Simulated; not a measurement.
Method: PBEsol, scalar-relativistic; collinear spin; PAW, 420 eV, Γ-centred 10×10×10 mesh, 0.05 eV Gaussian smearing. The datasets are the program's generated set soft_2.

A crystal of composition XCoSi, relaxed at this level of theory, gives this pattern between 10° and 80°.

Cu Kα1 powder pattern (kinematic, no thermal factors).
2θ (°) (relative intensity): 25.13 (56), 26.03 (9), 36.50 (100), 44.27 (39), 51.58 (9), 52.08 (10), 53.55 (8), 58.67 (26), 60.03 (11), 70.28 (7), 71.93 (19), 76.35 (24), 77.55 (6)

Task: Which lattice and cell does the pattern come from?

Result: Hexagonal, space group P-6m2 (No. 187), a = 4.089 Å, b = 4.089 Å, c = 3.420 Å, α = 90.00°, β = 90.00°, γ = 120.00°. The line positions fix the lattice at most, not the space group, and lines under 1 % of the strongest aren't listed; this is the group of the computed cell.

The calculation on XCoSi, where X is one element, gave:

```yaml
Band_gap: zero (metallic)
Density_of_states_at_the_Fermi_level: 0.63 states/(eV·atom)
Magnetic_state: non-magnetic (the starting moments died out)
Site_spin_moments: none
f_electrons_orthogonalised_atomic_orbitals: X 1.70
Formation_energy_from_the_elements_0_K_uncorrected: -0.70 eV/atom
```

Sites: X on 1a, Co on 1f, Si on 1d.

Task: Which element is X?
A. Pa
B. Th
C. At
D. Fr

Result: A. X is Pa, so the compound is PaCoSi.

The structure was built from a prototype; whether the compound forms in it isn't claimed.

No spin–orbit coupling, a notable omission for heavy elements. The run wasn't fully tested for a lower electronic state. The starting moments died out; a magnetic state reached from other starts isn't excluded.

A run of the calculation behind this (3 atoms in its input, 3 SCF iterations) took 30 s on 4 threads of Arm Neoverse V2. The command was `dft run input.yaml --threads 4 --pin off --max-ram 4096MiB --backend cpu --events-out ev --progress --plain --runs-dir out`. The host was shared, and the program was a development build.
